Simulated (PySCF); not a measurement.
H5BN+ (SMILES B[NH3+]): properties at several levels of theory

**Molecular properties.** Highest occupied level: -14.72 eV (PBE/def2-TZVPD, PySCF) [1]. Highest occupied level: -16.22 eV (PBE0/def2-TZVPD, PySCF) [1]. Highest occupied level: -15.04 eV (r2SCAN/def2-TZVPD, PySCF) [2]. Highest occupied level: -18.79 eV (ωB97X/def2-TZVPD, PySCF) [2]. Orbital gap: 5.70 eV (PBE/def2-TZVPD, PySCF) [1]. Orbital gap: 8.38 eV (PBE0/def2-TZVPD, PySCF) [1]. Orbital gap: 6.56 eV (r2SCAN/def2-TZVPD, PySCF) [2]. Orbital gap: 13.47 eV (ωB97X/def2-TZVPD, PySCF) [2].

[1] gas phase, geometry ωB97X-D3(BJ)/def2-TZVP. [2] gas phase, geometry PBE0-D3(BJ)/def2-TZVP.

Each value carries the errors of the level beside it; levels differ from row to row.
